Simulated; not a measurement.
SrTiO₃ (cubic perovskite), relaxed and computed with several functionals (plane waves, PAW). Much of their spread follows the volume that each gives.

```json
[
 {"functional": "r²SCAN", "V (Å³/atom)": "11.93", "B₀ by P(V) fit (GPa)": "189"},
 {"functional": "PBEsol", "V (Å³/atom)": "11.78", "B₀ by P(V) fit (GPa)": "186"},
 {"functional": "PBE", "V (Å³/atom)": "12.20", "B₀ by P(V) fit (GPa)": "170"},
 {"functional": "HSE06", "V (Å³/atom)": "11.81", "B₀ by P(V) fit (GPa)": "?"}
]
```

Task: Fit a straight line to ln B₀ against ln V and predict the withheld value.

Result: Least squares on the 3 shown rows: ln B₀ = -2.82 × ln V + (12.201), with a scatter of 2 %. For HSE06 this gives 188. The run itself gave 193, slightly further from the line than the scatter.

All cells were relaxed under the symmetry of their starts (and spin orders); stability against distortions was not tested throughout. Rows with no word on spin ran without spin polarisation. Scalar-relativistic: spin–orbit coupling is off unless named, which matters more the heavier the elements.

Potentials: the later of the program's two PAW sets.

The program is a plane-wave DFT code.
